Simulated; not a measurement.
Data:

Rb2MnF5:
```
CELL_PARAMETERS angstrom
     -4.25758     4.25758     4.15428
      4.25758    -4.25758     4.15428
      4.25758     4.25758    -4.15428
ATOMIC_POSITIONS crystal
  Rb 0.50000 0.00000 0.00000
  Rb 0.50000 0.50000 0.50000
  Mn 0.00000 0.00000 0.00000
  F  0.25000 0.25000 0.00000
  F  0.78154 0.00000 0.78154
  F  0.21846 0.00000 0.21846
  F  0.50000 0.71846 0.21846
  F  0.50000 0.28154 0.78154
  Rb 0.00000 0.50000 0.00000
  Rb 0.00000 0.00000 0.50000
  Mn 0.50000 0.50000 0.00000
  F  0.75000 0.75000 0.00000
  F  0.28154 0.50000 0.78154
  F  0.71846 0.50000 0.21846
  F  0.00000 0.21846 0.21846
  F  0.00000 0.78154 0.78154
```
The run is spin-polarised.

This is the r²SCAN-relaxed structure.

All from r²SCAN in a plane-wave PAW code, unless another level is named. Predict the magnetic order.

antiferromagnetic.

Predict the Bader charges.

Rb +0.92, Mn +1.98, F -0.82 to -0.75 e.

Space group P4/mmm. The workflow started from a Materials Project entry (that database holds measured and hypothetical structures alike); the Crystallography Open Database copy checked does not list it. Its standing as an ambient phase is unchecked. The cell was relaxed with r²SCAN under the symmetry of its start, as lowered by the spin order; its stability against distortions is not shown here. Magnetic state: antiferromagnetic, chosen from 5 collinear starts compared on coarse meshes (ties went to the first, and starts can fall back to one state), not a proven ground state. Other orbital occupations within this spin state were not tried. No Hubbard U is applied.

Potentials: the later of the program's two PAW sets.
